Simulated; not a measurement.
Level of theory: DFT PBE, scalar-relativistic, plane waves, PAW. All cells share a 420 eV cutoff and Γ-centred k meshes spaced about 0.3 Å⁻¹ or finer (0.25 for metals, 2π included). No spin polarisation.

Relaxed structures of RbBH4, with energies over the first row. Coordination counts H atoms around B and Rb (those within 1.25 times the shortest such distance or 1.15 times the sum of covalent radii; a plus sign parts nearer from farther groups).

```json
{"#": "1", "form": "P-6m2", "sites": "Rb 1e; B 1f; H 3k, 1c", "V (Å³/atom)": "28.3", "coordination": "Rb 3, B 3", "ΔE (meV/atom)": "0"}
{"#": "2", "form": "Immm", "sites": "Rb 2d; B 2b; H 4h, 4e", "V (Å³/atom)": "13.8", "coordination": "Rb 4+4, B 2", "ΔE (meV/atom)": "159"}
```

A further structure, relaxed alike:

```
Rb B H
1.0
     4.22657    0.00000    0.00000
     0.00000    4.22657    0.00000
     0.00000    0.00000    5.20758
Rb B H
1 1 4
Direct
  0.00000 0.00000 0.55292
  0.50000 0.50000 0.25728
  0.26885 0.50000 0.10374
  0.73115 0.50000 0.10374
  0.50000 0.26885 0.10374
  0.50000 0.73115 0.10374
```

Task: Where does it fall in the ranking, and at what energy?

Result: It falls between rows 1 and 2, 121 meV/atom above row 1, with space group P4mm (No. 99) and 15.5 Å³/atom. The shortest distance is 1.26 Å (B–H) in this cell and 1.20 Å (B–H) in row 1. Around Rb lie 8 H at 3.35 Å, 4 B at 3.36 Å and 8 H at 3.74 Å; B has 4 H at 1.26 Å, 4 H at 3.35 Å and 4 Rb at 3.36 Å; around H lie 1 B at 1.26 Å, 2 H at 1.38 Å, 1 H at 1.95 Å, 1 H at 2.27 Å, 1 B at 3.35 Å, 2 Rb at 3.35 Å, 4 H at 3.39 Å and 2 Rb at 3.74 Å.

Even the lowest cell shown lies +0.16 eV/atom against the elements' standard structures at this level. Weakly bound directions are ill-defined at this level, which has no dispersion term (P-6m2), and this can change margins and order among such cells. With hydrogen, zero-point motion can shift such differences by 10 meV/atom or more. With atoms moved at random, row 1 (by 0.55 eV/atom) fell into a lower structure. Row 2 and the further cell had no clear such test and can be saddle points. The part of the Crystallography Open Database at hand lists RbBH4 in space groups No. 21, 121, 129; no cell shown has one of them. Some types were kept out of the candidates beforehand, so the set may lack a known form.

Wall-clock times, where recorded: PBE cell relaxation (3 runs, 6 atoms), 24 to 53 s each on one thread; PBE phonon run, 4.3 min on 3 threads. They ran on Arm Neoverse V2. Launch command of the longest: `dft run input.yaml --threads 3 --pin off --max-ram 7680MiB --backend cpu --events-out ev --progress --plain --runs-dir out`. Each time covers all that its run computed. The hosts were shared, and the program was a development build.
